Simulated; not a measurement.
The start is a generated cell, VO2 built in the marcasite structure type. Cell shape, volume and atoms are optimised at zero target pressure with PBEsol (plane waves to 420 eV, PAW, scalar-relativistic). The first steps use a coarse 7×6×9 k-mesh.

Input geometry:
```
CELL_PARAMETERS angstrom
      3.47650     0.00000     0.00000
      0.00000     4.24305     0.00000
      0.00000     0.00000     2.64879
ATOMIC_POSITIONS crystal
  V  0.00000 0.00000 0.00000
  V  0.50000 0.50000 0.50000
  O  0.20040 0.37870 0.00000
  O  0.70040 0.12130 0.50000
  O  0.29960 0.87870 0.50000
  O  0.79960 0.62130 0.00000
```
Spin-polarised start, with parallel moments on V.

How large is the pressure on the unrelaxed cell, and of which sign?

+176 GPa (positive: the cell is compressed).

How does the volume change?

+47.6 %, from 6.51 to 9.61 Å³/atom.

How do the shortest distances between atoms change?

The closest pairs of elements (up to four, under 3.6 Å), start → end: O–O 1.73 → 2.58 Å; O–V 1.75 → 1.90 Å; V–V 2.65 → 2.80 Å.

What magnetic moments remain?

Net 0.33 μB/atom, ferromagnetic.

Final values are on a 10×10×17 k-mesh of the relaxed cell. Spin state reached: ferromagnetic (net 0.33 μB/atom), from parallel starting moments; other spin orders were not run from this start. No Hubbard U is applied.

The run could not lose the symmetry of its start, so the end can be a saddle point.

This is a high-temperature form of VO2; at low temperature it distorts.
